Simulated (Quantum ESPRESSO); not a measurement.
## Si4Ge2GaP (input and log of a self-consistent run)

Computed values, not a measurement. The program is pw.x of Quantum ESPRESSO 7.5 (plane-wave density functional theory). The cell is made up: 8 atoms on a zincblende/diamond lattice, with randomly drawn elements, strain and displacements, not relaxed. PseudoDojo standard norm-conserving files (v0.5 for PBE, v0.4.1 for LDA and PBEsol) set the functional; there is no spin polarisation, spin-orbit coupling or dispersion term, and the masses in the input are unused placeholders.

Input:

```
&control calculation='scf', pseudo_dir='./dojo.nc.sr.pbe.v0_5.standard.upf', outdir='./o', disk_io='medium', tprnfor=.true., tstress=.true. /
&system ibrav=0, nat=8, ntyp=4, nbnd=41, ecutwfc=79.96652505, nosym=.true., tot_charge=0,
 occupations='smearing', smearing='fd', degauss=0.0073498644
/
&electrons conv_thr=7.350e-09, electron_maxstep=60, /
ATOMIC_SPECIES
Ga 1.0 Ga.upf
Ge 1.0 Ge.upf
P 1.0 P.upf
Si 1.0 Si.upf
CELL_PARAMETERS angstrom
5.4837 0.0 0.0
0.0 5.4837 0.0
0.0 0.0 5.4837
ATOMIC_POSITIONS angstrom
Si -0.0043 -0.0158 -0.0144
Si 0.0294 2.7412 2.7551
Ge 2.7234 0.0211 2.7316
Ge 2.7502 2.7372 0.0145
Ga 1.3283 1.3585 1.3599
P 1.3889 4.1053 4.0796
Si 4.0738 1.3348 4.1464
Si 4.051 4.1314 1.3506
K_POINTS automatic
6 6 6 1 1 1
```

The log is shortened where brackets say so; the opening notice, blank lines, dates and the lines on written files are dropped, and the path of the files is cut. It prints rydbergs, bohrs and kilobars, and counts compression as positive stress.

```
     Program PWSCF v.7.5
     Parallel version (MPI & OpenMP), running on       1 processor cores
     Number of MPI processes:                 1
     Threads/MPI process:                     1
     [start-up lines left out]
     bravais-lattice index     =            0
     lattice parameter (alat)  =      10.3627  a.u.
     unit-cell volume          =    1112.8014 (a.u.)^3
     number of atoms/cell      =            8
     number of atomic types    =            4
     number of electrons       =        62.00
     number of Kohn-Sham states=           41
     kinetic-energy cutoff     =      79.9665  Ry
     charge density cutoff     =     319.8661  Ry
     scf convergence threshold =      7.3E-09
     mixing beta               =       0.7000
     number of iterations used =            8  plain     mixing
     Exchange-correlation= PBE
                           (   1   4   3   4   0   0   0)
     [axes and pseudopotential details left out]
   Cartesian axes
     site n.     atom                  positions (alat units)
         1        Si     tau(   1) = (  -0.0007841  -0.0028813  -0.0026260  )
         2        Si     tau(   2) = (   0.0053613   0.4998815   0.5024163  )
         3        Ge     tau(   3) = (   0.4966355   0.0038478   0.4981308  )
         4        Ge     tau(   4) = (   0.5015227   0.4991520   0.0026442  )
         5        Ga     tau(   5) = (   0.2422270   0.2477342   0.2479895  )
         6        P      tau(   6) = (   0.2532779   0.7486369   0.7439503  )
         7        Si     tau(   7) = (   0.7428926   0.2434123   0.7561318  )
         8        Si     tau(   8) = (   0.7387348   0.7533964   0.2462936  )
     number of k points=   108  Fermi-Dirac smearing, width (Ry)=  0.0073
     Number of k-points >= 100: set verbosity='high' to print them.
     Dense  grid:   107783 G-vectors     FFT dimensions: (  60,  60,  60)
     Estimated max dynamical RAM per process >     147.22 MB
     Initial potential from superposition of free atoms
     starting charge      61.9931, renormalised to      62.0000
     Starting wfcs are   47 randomized atomic wfcs
     total cpu time spent up to now is       33.7 secs
     per-process dynamical memory:    94.2 Mb
     Self-consistent Calculation
     iteration #  1     ecut=    79.97 Ry     beta= 0.70
     Davidson diagonalization with overlap
     ethr =  1.00E-02,  avg # of iterations =  4.3
     Threshold (ethr) on eigenvalues was too large:
     Diagonalizing with lowered threshold
     Davidson diagonalization with overlap
     ethr =  3.16E-04,  avg # of iterations =  6.1
     total cpu time spent up to now is      237.3 secs
     total energy              =    -557.87699268 Ry
     estimated scf accuracy    <       0.21189243 Ry
     iteration #  2     ecut=    79.97 Ry     beta= 0.70
     Davidson diagonalization with overlap
     ethr =  3.42E-04,  avg # of iterations =  2.1
     total cpu time spent up to now is      288.9 secs
     total energy              =    -557.88087549 Ry
     estimated scf accuracy    <       0.05049790 Ry
     iteration #  3     ecut=    79.97 Ry     beta= 0.70
     Davidson diagonalization with overlap
     ethr =  8.14E-05,  avg # of iterations =  3.0
     total cpu time spent up to now is      367.7 secs
     total energy              =    -557.89462497 Ry
     estimated scf accuracy    <       0.03201605 Ry
     iteration #  4     ecut=    79.97 Ry     beta= 0.70
     Davidson diagonalization with overlap
     ethr =  5.16E-05,  avg # of iterations =  2.3
     total cpu time spent up to now is      446.8 secs
     total energy              =    -557.90035250 Ry
     estimated scf accuracy    <       0.00035849 Ry
     iteration #  5     ecut=    79.97 Ry     beta= 0.70
     Davidson diagonalization with overlap
     ethr =  5.78E-07,  avg # of iterations =  8.9
     total cpu time spent up to now is      618.4 secs
     total energy              =    -557.90051080 Ry
     estimated scf accuracy    <       0.00010640 Ry
     iteration #  6     ecut=    79.97 Ry     beta= 0.70
     Davidson diagonalization with overlap
     ethr =  1.72E-07,  avg # of iterations =  2.0
     total cpu time spent up to now is      719.5 secs
     total energy              =    -557.90053454 Ry
     estimated scf accuracy    <       0.00001259 Ry
     iteration #  7     ecut=    79.97 Ry     beta= 0.70
     Davidson diagonalization with overlap
     ethr =  2.03E-08,  avg # of iterations =  2.0
     total cpu time spent up to now is      826.0 secs
     total energy              =    -557.90053723 Ry
     estimated scf accuracy    <       0.00000037 Ry
     iteration #  8     ecut=    79.97 Ry     beta= 0.70
     Davidson diagonalization with overlap
     ethr =  5.91E-10,  avg # of iterations =  4.0
     total cpu time spent up to now is      947.4 secs
     total energy              =    -557.90053738 Ry
     estimated scf accuracy    <       0.00000009 Ry
     iteration #  9     ecut=    79.97 Ry     beta= 0.70
     Davidson diagonalization with overlap
     ethr =  1.43E-10,  avg # of iterations =  2.0
     total cpu time spent up to now is     1021.7 secs
     total energy              =    -557.90053741 Ry
     estimated scf accuracy    <       0.00000001 Ry
     iteration # 10     ecut=    79.97 Ry     beta= 0.70
     Davidson diagonalization with overlap
     ethr =  2.22E-11,  avg # of iterations =  2.1
     total cpu time spent up to now is     1094.9 secs
     End of self-consistent calculation
     [lines on levels left out]
!    total energy              =    -557.90053741 Ry
     estimated scf accuracy    <          1.3E-09 Ry
     smearing contrib. (-TS)   =      -0.00138056 Ry
     internal energy E=F+TS    =    -557.89915685 Ry
     The total energy is F=E-TS. E is the sum of the following terms:
     one-electron contribution =    -326.78571323 Ry
     hartree contribution      =     202.59403552 Ry
     xc contribution           =    -145.67310415 Ry
     ewald contribution        =    -288.03437498 Ry
     convergence has been achieved in  10 iterations
     Forces acting on atoms (cartesian axes, Ry/au):
     atom    1 type  4   force =    -0.00592249   -0.00867862    0.00000215
     atom    2 type  4   force =    -0.03622251    0.00093746   -0.00366409
     atom    3 type  2   force =     0.00037493    0.00478283   -0.00636915
     atom    4 type  2   force =    -0.01682362   -0.01084428   -0.00005427
     atom    5 type  1   force =    -0.01341472    0.00629231   -0.00396904
     atom    6 type  3   force =    -0.02959932   -0.00164643    0.01363745
     atom    7 type  4   force =     0.04455796    0.01559281   -0.01551933
     atom    8 type  4   force =     0.05704976   -0.00643608    0.01593627
     Total force =     0.096024     Total SCF correction =     0.000163
     Computing stress (Cartesian axis) and pressure
          total   stress  (Ry/bohr**3)                   (kbar)     P=       31.39
   0.00020577   0.00001204   0.00002351           30.27        1.77        3.46
   0.00001204   0.00021805   0.00007349            1.77       32.08       10.81
   0.00002351   0.00007349   0.00021639            3.46       10.81       31.83
     init_run     :     31.50s CPU     33.61s WALL (       1 calls)
     electrons    :   1009.62s CPU   1061.19s WALL (       1 calls)
     forces       :     14.38s CPU     14.52s WALL (       1 calls)
     stress       :     59.62s CPU     59.92s WALL (       1 calls)
     [timing details left out]
     PWSCF        :  18m35.55s CPU  19m30.12s WALL
     JOB DONE.
```

In other units: free energy -7590.624 eV for the cell, pressure 3.14 GPa, largest force component 1.467 eV/Å. A rerun of this cell at 1377 eV and a 8 x 8 x 8 mesh moved values by no more than 0.003 eV in energy, 0.02 GPa in stress and 0.002 eV/Å in force.